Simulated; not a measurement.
Starting cell, TiPbO₃ (tetragonal-perovskite type, space group P4mm):

```xyz
5
Lattice="3.8419 0.0000 0.0000 0.0000 3.8419 0.0000 0.0000 0.0000 4.4871" Properties=species:S:1:pos:R:3 pbc="T T T"
Ti     1.9210     1.9210     2.1316
Pb     0.0000     0.0000     0.1059
O      1.9210     1.9210     3.8729
O      1.9210     0.0000     1.6697
O      0.0000     1.9210     1.6697
```

In each cell atom 3 (O, nearest neighbour Ti at 1.741 Å; its periodic images, 3.8 Å or more away, move with it) moves by s·(0.707, 0.707, 0.000) (along Cartesian [110]), the rest being held.

Level of theory: r2SCAN (plane waves to 500 eV, PAW, scalar-relativistic). k mesh 7×7×6 (Γ-centred), Fermi-Dirac smearing 0.05 eV. E stands for the smeared free energy. Spin-orbit coupling is left out, though Pb is heavy. TiPbO3 is run without spin polarisation. TiPbO3 was relaxed with its symmetry unable to fall. The zero of ΔE is the undisplaced structure.

```json
[
 {"s (Å)": "-0.170", "ΔE (meV/cell)": "withheld"},
 {"s (Å)": "-0.136", "ΔE (meV/cell)": "33.1"},
 {"s (Å)": "-0.102", "ΔE (meV/cell)": "18.5"},
 {"s (Å)": "-0.068", "ΔE (meV/cell)": "8.2"},
 {"s (Å)": "-0.034", "ΔE (meV/cell)": "2.0"},
 {"s (Å)": "0.000", "ΔE (meV/cell)": "0.0"},
 {"s (Å)": "0.034", "ΔE (meV/cell)": "2.0"},
 {"s (Å)": "0.068", "ΔE (meV/cell)": "8.2"},
 {"s (Å)": "0.102", "ΔE (meV/cell)": "18.5"},
 {"s (Å)": "0.136", "ΔE (meV/cell)": "33.1"},
 {"s (Å)": "0.170", "ΔE (meV/cell)": "withheld"}
]
```

Q: Fit an even polynomial form (powers 2, 4) to the given rows and predict ΔE at s = -0.170.

A: Least squares on the 9 given rows: ΔE = (1764)·s² + (1397)·s⁴, in meV/cell with s in Å; root-mean-square residual 0.02 meV/cell. At -0.170 the fit gives 52.1 meV/cell; the calculation gives 52.1 meV/cell, the same to the digits shown. The quadratic term alone would give 51.0 meV/cell.

(A displaced cell: forces are minus the slopes of the energy, force constants its curvatures, and phonons follow from these.)
